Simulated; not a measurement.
ZnO:
```
ZnO
1.0
    0.00000     2.10640     2.10640
    2.10640     0.00000     2.10640
    2.10640     2.10640     0.00000
Zn O
1 1
Direct
  0.50000   0.50000   0.50000
  0.00000   0.00000   0.00000
```

Relaxed with LDA. Special points in fractions of this cell's reciprocal vectors: Γ (0.000, 0.000, 0.000); X (0.500, 0.000, 0.500); U (0.625, 0.250, 0.625); K (0.375, 0.375, 0.750); L (0.500, 0.500, 0.500); W (0.500, 0.250, 0.750).

Q: List the band energies nearest the valence-band maximum at these points for plane-wave PAW LDA.

A: In eV from the valence-band maximum; about four levels below and three above (degenerate sets whole), none deeper than 8.9 eV; … stands for higher levels left out; points with the same levels are listed once.

```
k                          below  above
-  -----------------------------  -----
Γ  -4.84 -4.84 -1.56 -1.56 -1.56      …
X  -4.48 -4.48 -4.07 -3.09 -3.09      …
U        -4.55 -3.86 -3.26 -1.58      …
L    -4.60 -4.60 -3.76 0.00 0.00      …
W        -4.20 -3.63 -3.63 -2.27      …
```

Space group Fm-3m (rock salt). This is a known high-pressure phase of the composition, computed here at zero pressure and temperature. The cell was relaxed with LDA under the symmetry of its start; phonons on a q-mesh show no instability.

Potentials: the later of the program's two PAW sets.
